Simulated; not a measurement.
Relaxed PbI₂ (CdI2 type):

```
PbI2
1.0
    4.55930     0.00000     0.00000
   -2.27965     3.94847     0.00000
    0.00000     0.00000     6.97268
Pb I
1 2
Direct
  0.00000   0.00000   0.00000
  0.33333   0.66667   0.27092
  0.66667   0.33333   0.72908
```

In this cell atom 1 (Pb, nearest neighbour I at 3.240 Å; its periodic images, 4.6 Å or more away, move with it) is moved by s along Cartesian [111], unit vector (0.577, 0.577, 0.577); all other atoms and the cell stay fixed.

All values below come from PBE-D3(BJ) (plane waves to 420 eV, PAW, scalar-relativistic). k mesh 7×7×4 (Γ-centred), Fermi-Dirac smearing 0.05 eV. E stands for the smeared free energy. PbI2 was relaxed with its symmetry unable to fall. Spin-orbit coupling is left out, though I and Pb are heavy. The PAW data are the program's earlier set. ΔE is measured from the undisplaced structure.

```
s (Å)   ΔE (meV/cell)
------  -------------
-0.320          150.2
-0.256           94.3
-0.192           52.3
-0.128           23.0
-0.064            5.7
0.000             0.0
0.064             5.7
0.128            23.0
0.192            52.3
0.256            94.3
0.320           150.2
```

Q: What force constant k = d²E/ds² at s = 0 does the table give?

A: 2.8 eV/Å². It is the second difference of the nearest points, corrected with the next pair.

Q: With k = 2.78 eV/Å² from the forces, is the well harmonic out to s = 0.320 Å?

A: ½ks² = 142.3 meV/cell against the computed 150.2 meV/cell, so the well is stiffer than harmonic there.

(For displaced atoms, the force is minus the slope of the energy, and its curvature is a force constant, which sets phonon frequencies.)
